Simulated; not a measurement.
The relaxed structure here is a generated cell of Ni: the first start was made by a random draw of sites in a space group, and the end was not matched to a known phase here, so it may be hypothetical. Known forms of Ni include space group No. 225.

The end point of a relaxation of Ni. Space group Pm-3m (No. 221). Computed with r2SCAN (plane waves to 500 eV, PAW, scalar-relativistic).

```xyz
3
Lattice="3.3554 0.0000 0.0000 0.0000 3.3554 0.0000 0.0000 0.0000 3.3554" Properties=species:S:1:pos:R:3 pbc="T T T"
Ni     0.0000     1.6777     1.6777
Ni     1.6777     0.0000     1.6777
Ni     1.6777     1.6777     0.0000
```

| Quantity | Value |
|---|---|
| Volume per atom | 12.59 Å³ |
| Band gap | no gap (metallic) |
| Density of states at the Fermi level | about 1.3 states/eV/atom (0.05 eV Fermi–Dirac broadening, 14×14×14 k-mesh) |
| Magnetic moment | net 0.81 μB/atom, ferromagnetic |
| Shortest distances | Ni–Ni 2.37 Å |
| k-mesh | 14×14×14 |

Spin state reached: ferromagnetic (net 0.81 μB/atom), from parallel starting moments; other spin orders were not run from this start. r2SCAN tends to overstate moments in metals.

The run could not lose the symmetry of its start: the end is stationary, and may be a saddle point rather than a minimum.

All atoms sit on sites fixed by symmetry, so only the cell could relax.
